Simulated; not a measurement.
Crystals of one structure type (Cu3Au type) and one family of elements, relaxed and computed with DFT-LDA with PAW potentials.

```csv
crystal,V (Å³/atom),"highest Γ mode, no LO–TO term (cm⁻¹)"
ScPd3,14.85,223
ScPt3,15.08,?
YPd3,16.19,198
YPt3,16.39,209
LaPt3,17.71,173
```

Fit a straight line to ln ω against ln V and predict the withheld value.

Least squares on the 4 shown rows: ln ω = -1.40 × ln V + (9.201), with a scatter of 3.3 %. For ScPt3 this gives 222. The run itself gave 239, a miss of 7.1 % of that. Four rows are too few for the scatter to bound such a miss. Volume alone also leaves out the change from Pd to Pt: YPt3 lies above YPd3, and ScPt3 above ScPd3, despite their slightly larger volumes.

Standing as an ambient phase not checked: ScPd3, Cu3Au type; ScPt3, Cu3Au type; YPd3, Cu3Au type; YPt3, Cu3Au type; LaPt3, Cu3Au type. All cells were relaxed under the symmetry of their starts (and spin orders); stability against distortions was not tested throughout. Rows with no word on spin ran without spin polarisation. Scalar-relativistic: spin–orbit coupling is off unless named, which matters more the heavier the elements.

Potentials: the later of the program's two PAW sets.
